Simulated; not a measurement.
Cu started on an In site and an In vacancy, 3.84 Å apart on the ideal sites in bixbyite In2O3, 79 atoms, charge −1

Method: DFT, PBEsol, PAW, plane waves.

Command:

```sh
dft run in.yaml --threads 4 --pin off --max-ram 42750MiB --runs-dir r --events-out ev --progress --plain --backend cuda --devices 0, --max-vram 37GiB
```

The input less its lattice and atoms (starting moments on atoms near the defect: 4 μB in all):

```yaml
crystal:
  symmetry: { detect: false }
kpoints:
  mp_grid: { grid: [1, 1, 1], shift: [0.25, 0.25, 0.25] }
hamiltonian:
  xc: pbesol
total_charge: -1
magnetization:
  spin_polarized: true
scf:
  occupations: { method: fermi_dirac, width: 0.01 }
relax:
  f_tol: 0.03
  max_steps: 80
  escape_saddle: false
  adjacent_minimum: "off"
output:
  forces: true
  eigenvalues: true
  populations: true
  charged_corrections: { epsilon: 9 }
```

Start:

```
In O Cu
1.0
    10.16144    0.00000    0.00000
     0.00000   10.16144    0.00000
     0.00000    0.00000   10.16144
In O Cu
30 48 1
Direct
  0.46712 0.99899 0.25437
  0.03438 0.99929 0.75207
  0.24899 0.46479 0.00165
  0.75045 0.03508 0.99936
  0.00130 0.25056 0.46572
  0.00166 0.74731 0.03397
  0.03380 0.50065 0.24774
  0.24771 0.03153 0.50038
  0.50301 0.24659 0.03449
  0.74986 0.53744 0.00056
  0.25156 0.96384 0.00174
  0.50312 0.24855 0.53658
  0.53032 0.00113 0.75035
  0.96498 0.00264 0.24678
  0.74928 0.25067 0.25192
  0.74937 0.46845 0.50075
  0.24926 0.53002 0.50336
  0.99810 0.74896 0.53445
  0.99836 0.25099 0.96170
  0.24981 0.75354 0.25123
  0.50274 0.75061 0.46495
  0.25163 0.25142 0.75037
  0.46829 0.49774 0.74669
  0.75210 0.75174 0.74577
  0.24966 0.75048 0.75040
  0.75074 0.74922 0.24956
  0.74961 0.25260 0.75043
  0.97077 0.50024 0.75298
  0.75270 0.96637 0.49838
  0.49913 0.75101 0.96687
  0.39035 0.15601 0.38210
  0.60769 0.34848 0.38334
  0.11183 0.15304 0.61761
  0.38007 0.39130 0.15549
  0.38519 0.61055 0.34753
  0.61838 0.10873 0.15854
  0.15390 0.38621 0.39116
  0.34326 0.37837 0.61082
  0.15620 0.61827 0.10920
  0.11097 0.34291 0.11734
  0.11731 0.10672 0.34019
  0.34231 0.11971 0.11190
  0.60954 0.65248 0.11778
  0.39006 0.84626 0.11878
  0.84506 0.88032 0.11279
  0.65372 0.38049 0.11604
  0.88222 0.10877 0.84536
  0.65554 0.11349 0.61017
  0.84518 0.11577 0.38727
  0.38343 0.11013 0.65535
  0.89137 0.34349 0.61830
  0.88999 0.15529 0.12006
  0.88349 0.39012 0.34723
  0.88042 0.61028 0.15383
  0.11240 0.85083 0.88268
  0.11804 0.60800 0.65315
  0.11693 0.39336 0.84375
  0.10831 0.65742 0.38335
  0.61914 0.88995 0.34560
  0.11788 0.88813 0.15293
  0.34172 0.87875 0.39083
  0.15433 0.88083 0.60923
  0.34630 0.61879 0.89204
  0.38988 0.34720 0.88142
  0.60970 0.15234 0.88291
  0.14978 0.11974 0.88782
  0.88960 0.65565 0.88183
  0.88215 0.89254 0.65425
  0.65428 0.88351 0.89095
  0.61159 0.84388 0.61952
  0.38861 0.65338 0.61870
  0.89300 0.84389 0.38127
  0.61802 0.61001 0.84464
  0.62098 0.39419 0.65650
  0.38277 0.89419 0.84124
  0.84484 0.61675 0.60960
  0.65432 0.61857 0.39557
  0.84603 0.38242 0.89065
  0.53428 0.49850 0.24841
```

Steps:

```csv
step,energy less the first (eV),largest force component (eV/Å)
start,0.000,1.507
1,-1.533,0.755
2,-1.977,0.943
3,-2.168,0.162
4,-2.202,0.174
5,-2.207,0.110
6,-2.211,0.056
7,-2.212,0.033
8,-2.212,0.008
```

End:

```xyz
79
Lattice="10.1614 0.0000 0.0000 0.0000 10.1614 0.0000 0.0000 0.0000 10.1614" Properties=species:S:1:pos:R:3 pbc="T T T"
In    4.7173    0.0241    2.5267
In    0.3423    0.0118    7.6248
In    2.5603    4.7402    0.0485
In    7.6157    0.3799    0.0197
In    0.0342    2.5188    4.7361
In    0.0178    7.6318    0.3320
In    0.3870    5.0389    2.5468
In    2.5607    0.3399    5.0653
In    5.0533    2.5933    0.4514
In    7.6250    5.4505    0.0238
In    2.5562    9.8475   10.1590
In    5.0629    2.5156    5.4420
In    5.4247    0.0175    7.6570
In    9.8193   10.1598    2.5473
In    7.6037    2.5579    2.6000
In    7.5914    4.7039    5.0542
In    2.5635    5.3801    5.0596
In    0.0226    7.6283    5.4001
In    0.0111    2.5650    9.8555
In    2.5745    7.6077    2.4933
In    5.0977    7.5782    4.6762
In    2.5273    2.5419    7.6580
In    4.7198    5.0640    7.6281
In    7.6167    7.6236    7.6058
In    2.5314    7.6170    7.5917
In    7.6250    7.6101    2.5038
In    7.6137    2.5415    7.6460
In    9.7996    5.0720    7.5955
In    7.5961    9.8016    5.0790
In    5.0572    7.6101    9.7903
O     4.1050    1.3562    4.0204
O     6.1446    3.5113    3.9090
O     1.1202    1.5793    6.3347
O     4.1343    4.2610    1.5200
O     4.0249    6.0977    3.3928
O     6.3217    1.1615    1.6094
O     1.4260    3.9645    4.0875
O     3.5147    3.8659    6.2305
O     1.5907    6.3221    1.1009
O     1.0829    3.6437    1.1220
O     1.0804    0.9545    3.7005
O     3.6652    1.1292    1.0131
O     6.1836    6.6673    1.1728
O     3.9727    8.5727    1.1795
O     8.5939    8.9751    1.1034
O     6.6178    4.0465    1.3241
O     8.9646    1.1290    8.6159
O     6.6551    1.1715    6.2536
O     8.5407    1.1931    3.9886
O     3.8692    1.1247    6.7322
O     9.0161    3.4998    6.2857
O     9.0401    1.5968    1.2308
O     8.9433    3.9581    3.5164
O     8.9995    6.2146    1.5655
O     1.1232    8.6013    8.9508
O     1.1727    6.2097    6.6312
O     1.1832    3.9814    8.5664
O     1.2001    6.6777    3.8635
O     6.2805    9.0026    3.4804
O     1.2066    9.0580    1.5497
O     3.5087    8.8619    3.9504
O     1.5787    8.9693    6.2005
O     3.4918    6.2719    8.9968
O     3.9429    3.5165    9.0114
O     6.1977    1.6253    9.0243
O     1.5456    1.2079    9.0726
O     9.0395    6.6541    8.9416
O     8.9673    9.0378    6.6432
O     6.6542    8.9789    9.0400
O     6.1847    8.5572    6.2545
O     3.9573    6.6176    6.2128
O     9.0174    8.5520    3.8769
O     6.2747    6.1980    8.5844
O     6.2691    3.9572    6.6634
O     3.8839    9.0158    8.5674
O     8.5473    6.2806    6.1374
O     6.5807    6.1413    3.7691
O     8.5509    3.8925    9.0838
Cu    5.4243    5.1456    2.4865
```

The run converged.

Time: 30 s of wall time on one NVIDIA H100 with 4 processor threads, on a host shared with other runs; peak host memory 1.6 GiB.

(1) How much energy did the relaxation gain, and which atom moved most?

The moment started at 4 μB and ended at 2.0 μB; no other spin state is shown. The one k point has no symmetry partners, which can distort the end along one axis.

Results:

(1) 2.21 eV in 8 steps, from a start with small random displacements; atom 34 (O) moved 0.40 Å, the median atom 0.05 Å (drift of the whole cell removed).
